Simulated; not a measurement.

unnamed code (PAW, plane waves), atoms fixed. The base input:

```yaml
crystal:
  lattice:
    - [10.730252, 0.000000, 0.000000]
    - [0.000000, 10.730252, 0.000000]
    - [0.000000, 0.000000, 5.365126]
  atoms:
    - { symbol: Zn, position: [0.994492, 0.000428, 0.014668] }
    - { symbol: Zn, position: [0.997785, 0.499732, 0.973829] }
    - { symbol: Zn, position: [0.503747, 0.997804, 0.989179] }
    - { symbol: Zn, position: [0.493118, 0.496932, 0.979089] }
    - { symbol: Zn, position: [0.242143, 0.257656, 0.999515] }
    - { symbol: Zn, position: [0.231348, 0.744769, 0.976971] }
    - { symbol: Zn, position: [0.734706, 0.246186, 0.977360] }
    - { symbol: Zn, position: [0.755509, 0.747071, 0.018017] }
    - { symbol: Zn, position: [0.245451, 0.997459, 0.495947] }
    - { symbol: Zn, position: [0.255086, 0.504005, 0.511744] }
    - { symbol: Zn, position: [0.745843, 0.997944, 0.473214] }
    - { symbol: Zn, position: [0.746865, 0.500519, 0.481635] }
    - { symbol: Zn, position: [0.007069, 0.260995, 0.494894] }
    - { symbol: Zn, position: [0.002713, 0.749985, 0.518321] }
    - { symbol: Zn, position: [0.496962, 0.264662, 0.499655] }
    - { symbol: Zn, position: [0.503888, 0.751810, 0.469631] }
    - { symbol: S, position: [0.143036, 0.136423, 0.259939] }
    - { symbol: S, position: [0.126326, 0.628872, 0.259998] }
    - { symbol: S, position: [0.624949, 0.130308, 0.235100] }
    - { symbol: S, position: [0.629491, 0.624513, 0.278979] }
    - { symbol: S, position: [0.355851, 0.381398, 0.253042] }
    - { symbol: S, position: [0.386740, 0.867627, 0.237285] }
    - { symbol: S, position: [0.861097, 0.378114, 0.250528] }
    - { symbol: S, position: [0.878957, 0.874749, 0.244787] }
    - { symbol: S, position: [0.364539, 0.112010, 0.737116] }
    - { symbol: S, position: [0.372091, 0.638575, 0.753777] }
    - { symbol: S, position: [0.880305, 0.125328, 0.753542] }
    - { symbol: S, position: [0.859859, 0.630195, 0.741260] }
    - { symbol: S, position: [0.124974, 0.383681, 0.724108] }
    - { symbol: S, position: [0.131155, 0.876337, 0.770037] }
    - { symbol: S, position: [0.623833, 0.373959, 0.730040] }
    - { symbol: S, position: [0.618449, 0.893224, 0.769222] }
  symmetry: { detect: false }
kpoints:
  mp_grid: { grid: [1, 1, 1], shift: [0.25, 0.25, 0.25] }
hamiltonian:
  xc: pbesol
scf:
  occupations: { method: fermi_dirac, width: 0.01 }
output:
  forces: true
  eigenvalues: true
  stress: true
  populations: true
  eigenstates: { kpoints: [[0.25, 0.25, 0.25]], e_range: [-6.0, 6.0], localisation: true }
```

Command:

```sh
dft run in.yaml --threads 2 --pin off --max-ram 30400MiB --runs-dir r --events-out ev --progress --plain --backend cuda --devices 0, --max-vram 18GiB
```

It converged in 10 iterations and 15 s of wall time on one NVIDIA H100 with 2 processor threads, on a host shared with other runs; peak host memory 1.3 GiB; largest force component 2.63 eV/Å, pressure 1.33 GPa. The cutoff was the default, 420 eV. The base isn't a converged reference: it has few k points, and its atoms are unrelaxed. Each run below changes the keys shown and caps the iterations.

```
run                                                                              changed     ending  iterations  free energy less the base (meV per atom)  rms change of forces (eV/Å)  change of pressure (GPa)  wall time (s, shared host)
  1                                            xc_grid 2 (2 is the default), max_iter 90  converged          10                                       0.0                        0.000                      0.00                      15 GPU
  2                                                         ecutrho_ratio 1, max_iter 50  converged           9                                    -714.4                        0.376                     20.02                      15 GPU
  3                                                         mixing beta 0.1, max_iter 50  converged          10                                       0.0                        0.000                      0.00                      11 GPU
  4                                                          ecutwfc 400 eV, max_iter 60  converged          10                                       0.7                        0.000                      0.01                      14 GPU
  5                                            width 0.1 eV, max_iter 90, total_charge 2  converged          14                                other zero                        0.140                     -0.26                      11 GPU
  6            ecutwfc 300 eV, max_iter 70, k points a 2×2×2 mesh shifted by half a step  converged           9                                      65.1                        0.022                      0.33                     6.6 GPU
  7                                            xc_grid 2 (2 is the default), max_iter 60  converged          10                                       0.0                        0.000                      0.00                      10 GPU
  8  mixing algorithm broyden, xc_grid 2 (2 is the default), ecutwfc 120 eV, max_iter 90  converged          11                                   41559.2                        1.753                    -31.75                      12 GPU
  9                                                         max_iter 50, total_charge -1  converged          25                                other zero                        0.104                      1.24                      16 GPU
 10     initial_magnetization 4, width 1.0 eV, xc_grid 3 (2 is the default), max_iter 50  converged          15                                    -210.0                        0.247                      2.64                      21 GPU
```

«Other zero»: another functional, charge or dispersion term moves the zero of energy, so the difference says nothing of accuracy.

Question: Which changes leave the result alone, and which of the same physical model moves the forces most?

Answer: The forces move by under 0.002 eV/Å in runs 1, 3, 4, 7. Run 8 (mixing algorithm broyden, xc_grid 2 (2 is the default), ecutwfc 120 eV, max_iter 90) moves them most among the runs with the same functional, charge and dispersion term, by 1.753 eV/Å.
